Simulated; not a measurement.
MnCl2:
```cif
data_Cl6Mn3
_chemical_formula_sum 'Mn3 Cl6'
_space_group_name_H-M_alt 'R-3m :H'
_space_group_IT_number 166
_space_group_name_Hall '-R 3 2"'
_cell_length_a 3.67783
_cell_length_b 3.67783
_cell_length_c 17.59740
_cell_angle_alpha 90.000
_cell_angle_beta 90.000
_cell_angle_gamma 120.000
loop_
_atom_site_label
_atom_site_type_symbol
_atom_site_symmetry_multiplicity
_atom_site_Wyckoff_symbol
_atom_site_fract_x
_atom_site_fract_y
_atom_site_fract_z
_atom_site_occupancy
Mn1 Mn 3 a 0.00000 0.00000 0.00000 1
Cl1 Cl 6 c 0.00000 0.00000 0.25465 1
```
(The calculation used a cell of 3 atoms; values per cell refer to that cell.)
The run is spin-polarised, in the one order tried: ferromagnetic.

Relaxed at zero pressure with r²SCAN+D4 (plane waves, PAW).

Q: The volume is raised by 3 % and shape and atoms relax at that volume. What pressure results, and how do the axes share the change?

A: -0.5 GPa; a 0.4 %, b 0.4 %, c 2.2 %; the energy rises by 1 meV/atom.

Q: The gap sampled on the k-mesh is 2.79 eV before. And after?

A: 2.85 eV.

Q: Give the new structure.

A: 
Space group R-3m, hexagonal axes (No. 166); a = b = 3.693 Å, c = 17.977 Å, α = β = 90.00°, γ = 120.00°

```csv
atom,site,symmetry,x,y,z
Mn,3a,-3m,0.0000,0.0000,0.0000
Cl,6c,3m,0.0000,0.0000,0.2564
```

The phase is kept; no other phase was compared at this pressure.

The first step of the workflow began from a Materials Project structure, measured or hypothetical; the Crystallography Open Database files this formula in space group No. 166, but the cells were not matched. Whether it is the stable phase at ambient conditions was not checked. The cell was relaxed with r²SCAN+D4 under the symmetry of its start; its stability against distortions is not shown here. The final state is ferromagnetic, the only order run, not a proven ground state. The cell computed holds one magnetic atom, so no antiferromagnetic order was within reach. Other orbital occupations within this spin state were not tried. No Hubbard U is applied.

Potentials: the later of the program's two PAW sets.
